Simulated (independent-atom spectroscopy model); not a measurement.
**Na₆NiO₄: photoelectron survey**

Material: Na₆NiO₄, density 3.067 g/cm³ (from a DFT-relaxed cell). Peak areas are calculated for a homogeneous solid (computed cross sections, dipole angular factors, TPP-2M paths, tabulated binding energies of the elements, no chemical shifts). The TPP-2M gap parameter is set to 0, which shortens the paths if the solid is an insulator. At this photon energy non-dipole terms are ignored and TPP-2M is extrapolated. Listed are full shells bound by more than 14 eV, with kinetic energy above 150 eV and area above 1 % of the strongest (a doublet is listed only if both partners pass the cuts on binding and kinetic energy, and then whole if its stronger partner passes 1 %); Auger lines and the 2s levels of N, O and F are left out, and shallow levels are bands in real solids.

Conditions: photon energy 5414.7 eV, 90° between source and analyser.

Peaks as binding energy (eV) (assignment, relative intensity): 63.5 (Na 2s, 6.6), 66.2 (Ni 3p3/2, 2.6), 68.0 (Ni 3p1/2, 1.4), 110.8 (Ni 3s, 4.7), 532.0 (O 1s, 20.2), 852.7 (Ni 2p3/2, 18.4), 870.0 (Ni 2p1/2, 9.8), 1008.6 (Ni 2s, 27.7), 1070.8 (Na 1s, 100.0).

Task: How do the shares of the listed intensity compare with the atomic fractions?

Result: Na: 55.7 % of the intensity, 54.5 % of the atoms; Ni: 33.8 % of the intensity, 9.1 % of the atoms; O: 10.6 % of the intensity, 36.4 % of the atoms. Subshell cross sections and mean free paths differ from peak to peak.
